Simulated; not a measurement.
Theory: DFT PBEsol, scalar-relativistic, plane waves, PAW.

Settings: cutoff 420 eV, Γ-centred mesh 6×6×6 on the computed 4-atom cell, Gaussian smearing of 0.02 eV; no spin polarisation.

```
K Br Cl
1.0
     2.28063    1.31672    7.46643
    -2.28063    1.31672    7.46643
     0.00000   -2.63345    7.46643
K Br Cl
2 1 1
Direct
  0.74619 0.74619 0.74619
  0.30314 0.20448 0.25381
  0.50000 0.50000 0.50000
  0.00000 0.00000 0.00000
```

Q: Is this geometry at equilibrium? Which atom feels the largest force?

A: It isn't. Atom 2 (K) feels (-0.27, 0.00, 0.01) eV/Å, 0.267 eV/Å in size.

Q: Give all forces and the stress.

A:
```json
{"atom": "K1", "Fx": "0.013", "Fy": "0.000", "Fz": "-0.005"}
{"atom": "K2", "Fx": "-0.266", "Fy": "0.001", "Fz": "0.007"}
{"atom": "Br3", "Fx": "0.134", "Fy": "-0.035", "Fz": "-0.044"}
{"atom": "Cl4", "Fx": "0.120", "Fy": "0.035", "Fz": "0.042"}
```
Stress (GPa, compression positive):
```
-0.26 -0.06 -0.04
-0.06 -0.36  0.15
-0.04  0.15 -0.23
```

The PBEsol single point behind this (4 atoms in its input) took 12 s of wall time on one thread (processor not recorded). The program was a development build.
